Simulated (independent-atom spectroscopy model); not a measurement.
**Ion backscattering of Na₂WO₄**

Material: Na₂WO₄, density 5.131 g/cm³ (from a cell in the Crystallography Open Database). Calculated for a thin film: kinematic factor at the mean atomic weight, Rutherford cross section in the laboratory frame with L'Ecuyer screening, area = atoms × cross section. Energy loss, isotope splitting and nuclear resonances are left out, resolution is ideal, and atoms about as light as the ion give no peak.

Input settings:

```yaml
task: "rbs"
elements: ["Na", "W", "O"]
counts: [2, 1, 4]
density: 5.131   # g/cm^3
ion: "H"
ion_energy: 0.3   # MeV
scattering_angle: 150   # deg
```

Conditions: 0.3 MeV ¹H ions, scattering angle 150°.

```csv
energy (keV),assignment,relative intensity,kinematic factor,cross section (b/sr)
237.1,O,4.9,0.7903,1.05
254.7,Na,4.6,0.8491,1.99
293.9,W,100.0,0.9798,86.0
```
